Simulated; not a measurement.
InP (zinc blende, F-43m), PBEsol in a plane-wave PAW code. The conduction-band minimum lies at Γ, with 1 equivalent valley. Second derivatives d²E/dk² of the lowest band at one valley (eV·Å²), along Cartesian directions:

```csv
direction,d²E/dk²
[100],169.1
[010],169.1
[001],169.1
[110],169.0
[101],169.0
[011],169.0
```

Q: Find the principal effective masses, the density-of-states mass and the conductivity mass.

A: Off-diagonal terms follow from H_xy = H[110] − (H_xx + H_yy)/2, and m*/mₑ = 7.620 eV·Å² over each eigenvalue: 0.045, 0.045, 0.045. One valley's DOS mass (m₁m₂m₃)^(1/3) = 0.045, conductivity mass 3/(Σ 1/mᵢ) = 0.045 mₑ.

Q: What effective density of states Nc follows at 300 K for parabolic valleys?

A: Nc = 2.509e19 × 1 × (0.045)^(3/2) ≈ 2.4e17 cm⁻³.

Symmetry was held in the PBEsol relaxation. Scalar-relativistic: spin–orbit coupling is off unless named, which matters more the heavier the elements.

Potentials: the earlier of the program's two PAW sets. The files were generated under PBE; for other functionals the program regenerates the frozen cores, and for LDA and PBEsol the local potential too.

Edges and masses are those of Kohn–Sham bands, whose gap is no quasiparticle gap.
